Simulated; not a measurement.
**SiRu₃N and its competing phases**

Level of theory: DFT PBE, scalar-relativistic, plane waves, PAW. Settings: cutoff 420 eV, Γ-centred meshes spaced at most about 0.3 Å⁻¹, and about 0.25 Å⁻¹ or finer for metals (2π included), Gaussian smearing. No spin polarisation.

Energies over the elements count from the elements' standard structures at the same level (N₂ as a molecule), with no fitted energy shifts.

All energies are static (0 K, no zero-point motion).

The competitors are the elements and 8 reference phases of this chemical system (from databases or known types: RuN, RuN2, Si2Ru, Si3N4, Si3Ru2, Si3Ru5, SiN, SiRu), relaxed at the same level; other known phases may be missing.

The candidate was reached from: CdNi3C type (Pm-3m).

```
Si Ru N
1.0
     3.97898    0.00000    0.00000
     0.00000    3.97898    0.00000
     0.00000    0.00000    3.97898
Si Ru N
1 3 1
Direct
  0.50000 0.50000 0.50000
  0.50000 0.00000 0.00000
  0.00000 0.50000 0.00000
  0.00000 0.00000 0.50000
  0.00000 0.00000 0.00000
```

The lowest competing mixture at this composition:

| phase | space group | source | share of atoms | ΔE_f (eV/atom) |
| --- | --- | --- | --- | --- |
| Ru | - | element | 0.5500 | 0.000 |
| Si3N4 | P6_3/m (No. 176) | COD | 0.3500 | -1.061 |
| SiRu | P2_13 (No. 198) | Materials Project | 0.1000 | -0.633 |

Question: What are the hull's energy here, the candidate's formation energy and its margin?

Answer: The hull lies at -0.435 eV/atom, the weighted sum of the last column. The candidate has 0.187 eV/atom, which is 0.62 eV/atom above it. The candidate matches no cell in the subsets of the Crystallography Open Database and the Materials Project at hand. A phase this far over the hull is unlikely to be made. It has the antiperovskite type.
